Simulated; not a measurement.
**TaRu: energy along a strain**

TaRu, Pm-3m, a = 3.187 Å (as given, not relaxed at this level: -3.1 GPa). The structure is a COD entry; whether it is the stable form wasn't checked. The program: PBE, PAW, 420 eV, Γ-centred 16×16×16 mesh on 2 atoms, Methfessel-Paxton smearing 0.02 eV; no spin polarisation. Cell vectors (Å): 3.187 0.000 0.000; 0.000 3.187 0.000; 0.000 0.000 3.187. The cell is strained by x per cent times the pattern (0 0 0 0 0 1) in the order xx yy zz yz xz xy (engineering shears), with fractional coordinates held. y is the free energy over the start, V0 = 16.185 Å³/atom. Symmetry makes y even in x.

| x (%) | y (meV/atom) |
| --- | --- |
| -6.00 | 13.65 |
| -3.00 | 3.26 |
| 0.00 | 0.00 |
| 0.75 | 0.17 |
| 1.50 | 0.75 |
| 2.25 | 1.77 |
| 3.75 | 5.23 |
| 4.50 | ? |
| 5.25 | 10.44 |

Fit y = c2 x² + c4 x⁴ to the other rows, get the stiffness along the pattern, and predict the missing energy.

Least squares on the rows shown. y = 0.3623 x² + 0.0005022 x⁴. The clamped-ion stiffness p·C·p = 2 × 3.623 eV × 160.2 / 16.185 Å³ = 72 GPa, which is C66 in these axes (C44 of the cubic crystal) (second derivative at the start, which stands under stress). With a term in x⁶ added, the coefficient of x² becomes 0.3438, 5 % less, which shows how far this figure hangs on the form. At x = 4.50 the fit asked for gives 7.54 meV/atom. The run gave 7.63 meV/atom, so the fit is 0.09 meV/atom too low, within twice the rms miss on the fitted rows (0.06 meV/atom).

The smearing is narrow for a metal on this mesh. Spin–orbit coupling is left out, which can shift energies with elements as heavy as these.

Cost: 9 runs of about 1.9 core-minutes in all, on Intel Xeon Platinum 8375C (Ice Lake) (shared hosts).